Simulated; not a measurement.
Input:

InBi:
```
CELL_PARAMETERS angstrom
      4.98191     0.00000     0.00000
      0.00000     4.98191     0.00000
      0.00000     0.00000     5.01750
ATOMIC_POSITIONS crystal
  In 0.50000 0.50000 0.00000
  In 0.00000 0.00000 0.00000
  Bi 0.50000 0.00000 0.39386
  Bi 0.00000 0.50000 0.60614
```

This is the PBE-relaxed structure.

**Question.** All from PBE (plane waves, PAW), unless another level is named. Predict the density of states at the Fermi level.

**Answer.** 0.17 states/eV per atom (mean over ±0.08 eV).

**Question.** Next, the formation energy from the elements (no fitted shifts)?

**Answer.** -0.004 eV/atom.

Space group P4/nmm. The first step of the workflow began from a Materials Project structure, measured or hypothetical; the Crystallography Open Database files this formula in space group No. 129, but the cells were not matched. Whether it is the stable phase at ambient conditions was not checked. The PBE relaxation kept the symmetry of its start; whether a distortion lowers the energy is not shown. The references are the lowest solids computed at this level, not always the standard phases. Scalar-relativistic: spin–orbit coupling is off unless named, which matters more the heavier the elements.

Potentials: the later of the program's two PAW sets.
